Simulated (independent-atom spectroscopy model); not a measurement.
Na₄FeO₃: electron backscattering and penetration

Material: Na₄FeO₃, density 2.713 g/cm³ (from a cell in the Crystallography Open Database). Monte Carlo simulation with 6000 electron tracks, free-atom Dirac elastic cross sections and the Joy-Luo stopping power; no straggling, secondaries or channelling.

Input settings:

```yaml
task: "sem"
elements: ["Na", "Fe", "O"]
counts: [4, 1, 3]
density: 2.713   # g/cm^3
beam_energy: [7, 10, 25]   # keV
tilt: 0   # deg
```

Beam tilt 0° from the normal.

```
beam (keV)  backscatter coefficient  mean exit energy / beam energy  depth holding 99 % of tracks (nm)  median deposition depth (nm)  radius holding 90 % of exits (nm)
         7                     0.16                            0.63                                540                           200                                320
        10                     0.16                            0.61                                990                           370                                580
        25                     0.15                            0.61                               4800                          1800                               3100
```

Run: 1.2 s of CPU time on 1 thread of Intel(R) Xeon(R) Processor @ 2.60GHz (shared host), peak memory 0.87 GiB.
